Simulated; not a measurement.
Input:

Input:
```yaml
crystal:
  lattice:
    - [2.0229829948, -5.7570303257, 0.0]
    - [2.0229829948, 5.7570303257, 0.0]
    - [0.0, 0.0, 4.3932175053]
  atoms:
    - { symbol: Ca, position: [0.3540817502, 0.6459182498, 0.75] }
    - { symbol: Ca, position: [0.6459182498, 0.3540817502, 0.25] }
    - { symbol: Ga, position: [0.067407914, 0.932592086, 0.75] }
    - { symbol: Ga, position: [0.932592086, 0.067407914, 0.25] }
kpoints:
  mp_grid: { grid: [11, 11, 9] }
  band_path:
    path:
      - [[0.0, 0.0, 0.0], [-0.5, 0.5, 0.0], [-0.2808693467, 0.7191306533, 0.0]]  # Γ-Y-C_0
      - [[0.2808693467, 0.2808693467, 0.0], [0.0, 0.0, 0.0], [0.0, 0.0, 0.5], [0.2808693467, 0.2808693467, 0.5]]  # Σ_0-Γ-Z-A_0
      - [[-0.2808693467, 0.7191306533, 0.5], [-0.5, 0.5, 0.5], [-0.5, 0.5, 0.0]]  # E_0-T-Y
      - [[0.0, 0.0, 0.0], [0.0, 0.5, 0.0], [0.0, 0.5, 0.5], [0.0, 0.0, 0.5], [-0.5, 0.5, 0.5]]  # Γ-S-R-Z-T
    npoints: 10
hamiltonian:
  xc: r2scan
  pseudopotentials: { kind: paw }
scf:
  n_extra_bands: 8
  convergence: { dr2_threshold: 0.0000000001 }
  occupations: { method: gaussian, width: 0.1 }
checkpoint: { write: metal.run }
output:
  forces: true
  stress: true
  eigenvalues: true
  cutoff_correction: 700 eV
  dos:
    e_range: [-15.0, 12.0]
    de: 0.05
    nscf_kmesh: { grid: [16, 16, 14] }
    projected: { site_lists: { cell: [Ca, Ga] } }
```

Output (shortened):

```
Pseudopotential: Ca, paw, valence charge 10
Pseudopotential: Ga, paw, valence charge 13
Functional definition: r2SCAN
Crystal: 4 atoms, lattice volume = 102.330 Å³
Basis set: ecut = 500 eV, 2591 PW (Γ), exchange–correlation on 180×180×144 points (64 copies of the dense FFT grid, shifted against one another)
Bands: 31, of which v1, the nominal top of the filled ones, is band 23 counted from 1 (22 counted from 0)
Symmetry: 8 space group operations
Space group: Cmcm (ITA 63), of the structure as read, at distance tolerance 4.7e-5 Å
k-points: 180 of 1089
SCF iter   1: F=—  HF=-11225.965039 eV  |F-HF|=—  |Δ(HF+E_count)|=         —  Δρ=7.62e-3  dr2=8.52e-2  dr2_τ=7.68e-3  ethr=1.77e-3  ⟨swp⟩=8.4  Hψ=28907  notcnv=0  defer=44
preconditioner: auto → Kerker (q_TF=auto, 2.388 Å⁻¹)
SCF iter   2: F=—  HF=-11226.037898 eV  |F-HF|=—  |Δ(HF+E_count)|=   7.29e-2  Δρ=3.51e-3  dr2=3.09e-2  dr2_τ=2.15e-4  ethr=1.85e-4  ⟨swp⟩=2.0  Hψ=10661  notcnv=0  defer=499
SCF iter   3: F=—  HF=-11226.033736 eV  |F-HF|=—  |Δ(HF+E_count)|=   4.16e-3  Δρ=2.33e-3  dr2=1.42e-2  dr2_τ=9.36e-5  ethr=6.72e-5  ⟨swp⟩=2.7  Hψ=7829  notcnv=0  defer=499
SCF iter   4: F=—  HF=-11226.031248 eV  |F-HF|=—  |Δ(HF+E_count)|=   2.49e-3  Δρ=6.93e-4  dr2=6.04e-4  dr2_τ=3.06e-5  ethr=3.09e-5  ⟨swp⟩=2.2  Hψ=7258  notcnv=0  defer=499
SCF iter   5: F=—  HF=-11226.031432 eV  |F-HF|=—  |Δ(HF+E_count)|=   1.84e-4  Δρ=1.72e-4  dr2=7.05e-5  dr2_τ=8.58e-7  ethr=1.31e-6  ⟨swp⟩=3.0  Hψ=8978  notcnv=0  defer=499
SCF iter   6: F=—  HF=-11226.031471 eV  |F-HF|=—  |Δ(HF+E_count)|=   3.86e-5  Δρ=5.57e-5  dr2=6.30e-6  dr2_τ=1.37e-7  ethr=1.53e-7  ⟨swp⟩=2.0  Hψ=5994  notcnv=0  defer=499
SCF iter   7: F=—  HF=-11226.031475 eV  |F-HF|=—  |Δ(HF+E_count)|=   4.23e-6  Δρ=2.45e-5  dr2=1.76e-6  dr2_τ=2.24e-8  ethr=1.37e-8  ⟨swp⟩=3.0  Hψ=8974  notcnv=0  defer=499
SCF iter   8: F=—  HF=-11226.031472 eV  |F-HF|=—  |Δ(HF+E_count)|=   3.27e-6  Δρ=6.98e-6  dr2=8.52e-8  dr2_τ=1.76e-9  ethr=3.83e-9  ⟨swp⟩=2.0  Hψ=9328  notcnv=0  defer=499
SCF iter  12: F=-11226.031472 eV  HF=-11226.031472 eV  |F-HF|=0.00e0  |Δ(HF+E_count)|=  1.49e-10  Δρ=7.53e-8  dr2=8.13e-12  dr2_τ=3.82e-13  ethr=1.00e-12  ⟨swp⟩=9.3  Hψ=22317  notcnv=0
SCF 1 converged in 12 iterations: F = -11226.031472 eV  dr2 = 8.13e-12
NSCF: frozen V_eff on 114 k-points
NSCF: frozen V_eff on 584 k-points
SCF converged after 12 iterations
Free energy (F): -11226.031472 eV
Harris-Foulkes:  -11226.031472 eV  (|F-HF|=0.00e0)
Internal energy: -11226.024457 eV  (E = F + TS)
E sigma→0 (E₀):  -11226.027965 eV
Entropy (-TS):   -0.007015 eV (-1.754 meV/atom)
Estimated correction to a cutoff of 700 eV: -0.004208 eV
Fermi energy:    7.609444 eV
--- Per-component energies (eV) ---
  E_band       = -426.687836
  E_kinetic    = 785.382324
  E_local      = -5720.634369  (includes V_loc(G=0)·N_el)
  E_nonlocal   = 973.140893
  E_hartree    = 2485.874911
  E_xc         = -398.293677
  E_vxc        = -507.183349  (∫ρ·V_xc dr)
  E_paw        = -5727.607275  (= ΣΔE_a)
  E_vpaw       = -959.103927  (= ΣTr[D̂ρ^β])
  E_aug_tail   = -0.000090  (compensation charges beyond the density's cutoff)
  E_vtau       = 29.960807  (kinetic-family band-sum trace: ∫τ·v_τ [+ j·A + Jᵃ·Aᵃ] dr)
  E_ewald      = -3622.139704
  E_core_change = -1.747470  (= ΣΔE_core)
  E_smearing   = -0.007015  (= −TS)
  E_closure    =  0.000000  (closes the sum)
  Σ components = -11226.031472   (vs F -11226.031472, Δ=0.00e0)
  [band-id]    e_kinetic+e_local+e_nonlocal+2·e_hartree+e_vxc+e_vpaw+e_augmentation_tail+e_vtau = -426.687888   (vs E_band -426.687836, Δ=-5.16e-5)
--- Forces (eV/Å), atoms counted from 1 ---
  atom   1  Ca     0.00000000    -0.00385161     0.00000000
  atom   2  Ca     0.00000000     0.00385161     0.00000000
  atom   3  Ga     0.00000000     0.01490935     0.00000000
  atom   4  Ga     0.00000000    -0.01490935     0.00000000
  max |Σ_I F_I| component: 0.00e0 eV/Å
--- Stress (GPa, compression-positive) ---
        0.057250       0.000000       0.000000
        0.000000       0.004285       0.000000
        0.000000       0.000000      -0.044235
  P = ⅓ Tr σ = 0.0058 GPa (0.058 kbar)
--- Band table (eV; the first three rows and the last of 180) ---
  k-point 0: bands = ["-35.3167", "-35.3004", "-15.4992", "-15.4707", "-15.4602", "-15.4382", "-15.3953", "-15.3915", "-7.3076", "-7.2952", "-7.2639", "-7.2383", "-7.2033", "-7.1475", "-7.1370", "-7.1263", "-7.0642", "-7.0070", "-1.0262", "3.2353", "5.9193", …
  k-point 1: bands = ["-35.3161", "-35.3008", "-15.4961", "-15.4695", "-15.4627", "-15.4390", "-15.4005", "-15.3935", "-7.3139", "-7.2943", "-7.2625", "-7.2251", "-7.2074", "-7.1462", "-7.1335", "-7.1244", "-7.0786", "-7.0018", "-0.9229", "3.1917", "6.0019", …
  k-point 2: bands = ["-35.3144", "-35.3019", "-15.4876", "-15.4684", "-15.4663", "-15.4413", "-15.4135", "-15.3997", "-7.3209", "-7.2928", "-7.2588", "-7.2171", "-7.2020", "-7.1423", "-7.1211", "-7.1196", "-7.1083", "-6.9982", "-0.6159", "2.9151", "5.6193", …
  k-point 179: bands = ["-35.3083", "-35.3067", "-15.5097", "-15.5062", "-15.4568", "-15.4489", "-15.3943", "-15.3922", "-7.3101", "-7.3000", "-7.2474", "-7.2393", "-7.1750", "-7.1611", "-7.1293", "-7.1231", "-7.0566", "-7.0263", "0.8176", "1.5881", "4.6340", …
```

Cost: around 3 core-minutes (rough) on shared cores.

The workflow started from a Materials Project entry (that database holds measured and hypothetical structures alike); the Crystallography Open Database copy checked does not list it. Its standing as an ambient phase is unchecked. The cell was relaxed with r²SCAN under the symmetry of its start; whether a distortion lowers the energy is not shown. Spin–orbit coupling is left out wherever it is not named.

Potentials: the later of the program's two PAW sets.

The program is a plane-wave DFT code.
